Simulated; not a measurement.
Relaxed HgSe (zinc blende):

```
CELL_PARAMETERS angstrom
      0.00000     3.09174     3.09174
      3.09174     0.00000     3.09174
      3.09174     3.09174     0.00000
ATOMIC_POSITIONS crystal
  Se 0.25000 0.25000 0.25000
  Hg 0.00000 0.00000 0.00000
```

In each cell atom 2 (Hg, nearest neighbour Se at 2.678 Å; its periodic images, 4.4 Å or more away, move with it) moves by s·(1.000, 0.000, 0.000) (along Cartesian x), the rest being held.

The numbers are results of r2SCAN (plane waves to 500 eV, PAW, scalar-relativistic), not measurements. k mesh 8×8×8 (Γ-centred), Fermi-Dirac smearing 0.05 eV. Energies are smeared free energies. With partly filled bands, energies and forces of such displacements shift with the k mesh and the smearing. At this level the bands of HgSe touch or barely overlap. HgSe was relaxed with its symmetry unable to fall. Spin-orbit coupling is left out, though Hg is heavy. ΔE is measured from the undisplaced structure.

```csv
s (Å),ΔE (eV/cell)
-0.270,0.098
-0.216,…
-0.162,…
-0.108,0.016
-0.054,0.004
0.000,0.000
0.054,0.004
0.108,0.016
0.162,…
0.216,…
0.270,0.098
```

Task: Fill in the missing entries.

Result: 
- -0.216, ΔE (eV/cell): 0.063
- -0.162, ΔE (eV/cell): 0.036
- 0.162, ΔE (eV/cell): 0.036
- 0.216, ΔE (eV/cell): 0.063

(For displaced atoms, the force is minus the slope of the energy, and its curvature is a force constant, which sets phonon frequencies.)
